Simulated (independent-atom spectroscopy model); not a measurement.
# Microprobe k-ratios of Rb₂NiF₆

Material: Rb₂NiF₆, density 3.767 g/cm³ (from a cell in the Crystallography Open Database). Simulated microprobe data: single-scattering Monte Carlo (8000 tracks, Dirac elastic cross sections, Joy-Luo stopping), k-ratios against notional pure-element standards, absorption on the way out, no fluorescence or Coster-Kronig feeding. H to Be give no line. Absorption of lines under 1 keV comes from tables that are poor there, so their k-ratios are uncertain by tens of per cent; lines near an edge of the matrix are ill-defined too.

Beam 20 keV at normal incidence, take-off angle 40°.

```
 line  mass share (%)  k-ratio  k / mass fraction  escaping fraction  mean depth (nm)
Rb Lα            49.7    0.370               0.74               0.56              780
Ni Kα            17.1    0.171               1.00               0.97              600
 F Kα            33.2    0.140               0.42               0.23              830
```

Run: 0.60 s of CPU time on 1 thread of Intel(R) Xeon(R) Processor @ 2.60GHz (shared host), peak memory 0.87 GiB. The time includes the standards where they had not yet been cached.
